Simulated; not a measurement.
One crystal and one scan (frozen-phonon scan) at two levels, PBE (plane waves to 420 eV, PAW, scalar-relativistic) and PBEsol (plane waves to 420 eV, PAW, scalar-relativistic), each from its own relaxed cell and on its own mesh. The cell shown is that of PBE.

hypothetical Ir (diamond)

```yaml
crystal:
  lattice:
    - [0.00000, 5.56738, 5.56738]
    - [2.78369, 2.78369, 5.56738]
    - [2.78369, 2.78369, 0.00000]
  atoms:
    - { symbol: Ir, position: [0.00000, 0.75000, 0.75000] }
    - { symbol: Ir, position: [0.50000, 0.75000, 0.75000] }
    - { symbol: Ir, position: [0.00000, 0.50000, 0.50000] }
    - { symbol: Ir, position: [0.50000, 0.50000, 0.50000] }
```

The atoms are displaced by Q × the pattern below (from a DFPT mode at X = (0.5, 0.5, 0.0), largest move 1; Q in Å), at fixed cell. It is one choice among 2 degenerate patterns. (q is in reciprocal vectors of the primitive cell; the cell shown is doubled to hold the pattern.)

| atom | x | y | z |
|---|---|---|---|
| Ir1 | 0.000 | 1.000 | 0.000 |
| Ir2 | 0.000 | -1.000 | 0.000 |
| Ir3 | 1.000 | 0.000 | 0.000 |
| Ir4 | -1.000 | 0.000 | 0.000 |

Ir is run without spin polarisation. Ir was placed on the diamond prototype; in this space group it isn't among the measured cells at hand, so it is a hypothetical phase, unless it forms under other conditions; the measured ambient cells at hand have space group No. 225. Ir was relaxed with its symmetry unable to fall. Spin-orbit coupling is left out, though Ir is heavy. With partly filled bands, energies and forces of such displacements shift with the k mesh and the smearing. Both scans cover Q from -0.180 to 0.180 Å.

ΔE (meV/cell), each from the undisplaced structure of its own level:

```
Q (Å)    PBE    PBEsol
------  ----  --------
-0.180  35.0      31.3
-0.150  22.8      20.4
-0.120  13.7      12.5
-0.090   7.3  withheld
-0.060   3.2       2.8
-0.030   0.8       0.6
0.000    0.0       0.0
0.030    0.8       0.6
0.060    3.2       2.8
0.090    7.3  withheld
0.120   13.7      12.5
0.150   22.8      20.4
0.180   35.0      31.3
```

Task: Estimate the PBEsol value at 0.090 from the PBE value there and the ratio of the two levels in the two nearest given rows on that side of the minimum.

Result: At 0.060 and 0.120 the ratio PBEsol/PBE averages 0.894, which gives 0.894 × 7.3 = 6.5 meV/cell. The calculation gives 6.7 meV/cell, -8.2 % against PBE.

(A displaced cell: forces are minus the slopes of the energy, force constants its curvatures, and phonons follow from these.)
